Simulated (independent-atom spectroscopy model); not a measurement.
Calculated for a thin film: kinematic factor at the mean atomic weight, Rutherford cross section in the laboratory frame with L'Ecuyer screening, area = atoms × cross section. Energy loss, isotope splitting and nuclear resonances are left out, resolution is ideal, and atoms about as light as the ion give no peak. Conditions: 2 MeV ⁴He ions, scattering angle 150°.

Question: Which composition gives this spectrum?

```
energy (keV)  relative intensity
         770                 8.5
        1363                13.2
        1779               100.0
```

In this model the signal per atom, relative to the largest, is 0.0214 for the peak at 770, 0.132 for the peak at 1363, 1.00 for the peak at 1779.

A. K₂Te₂O₅
B. KTeO₄
C. K₂TeO₃
D. K₂TeO₄

Answer: B. Assignments: 770 O, 1363 K, 1779 Te. Intensity over signal per atom gives O 8.5/0.0214 ≈ 400, K 13.2/0.132 ≈ 100, Te 100.0/1.00 ≈ 100, in the ratio 4 : 1 : 1.
